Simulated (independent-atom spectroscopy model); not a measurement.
## RbCaFe₄As₄: electron backscattering and penetration

Material: RbCaFe₄As₄, density 5.664 g/cm³ (from a DFT-relaxed cell). Monte Carlo simulation with 6000 electron tracks, free-atom Dirac elastic cross sections and the Joy-Luo stopping power; no straggling, secondaries or channelling.

Beam tilt 70° from the normal.

```tsv
beam (keV)	backscatter coefficient	mean exit energy / beam energy	depth holding 99 % of tracks (nm)	median deposition depth (nm)	radius holding 90 % of exits (nm)
3	0.56	0.77	67	15	44
5	0.57	0.79	150	34	93
7	0.58	0.80	260	60	160
```

Run: 0.34 s of CPU time on 1 thread of Intel(R) Xeon(R) Processor @ 2.60GHz (shared host), peak memory 0.87 GiB.
